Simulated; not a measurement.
MgRh (CsCl type), relaxed with r²SCAN (plane waves, PAW): a = b = c = 3.0907 Å, α = β = γ = 90.00°.

```
Property              Result
--------------------  ------
ΔH_f (eV/atom)         -0.47
B₀ by P(V) fit (GPa)     128
```

Question: The same phase is relaxed and computed with PBEsol in the same code. What are the cell and these values now?

Answer: a = b = c = 3.083 Å, α = β = γ = 90.00°.

- ΔH_f (eV/atom) = -0.38
- B₀ by P(V) fit (GPa) = 127

Standing as an ambient phase not checked: MgRh, CsCl type. All cells were relaxed under the symmetry of their starts (and spin orders); stability against distortions was not tested throughout. Rows with no word on spin ran without spin polarisation. Scalar-relativistic: spin–orbit coupling is off unless named, which matters more the heavier the elements.

Potentials: the later of the program's two PAW sets.

The program is a plane-wave DFT code.

Formation energies count from the lowest solids of the elements computed at the same level, not from gases.
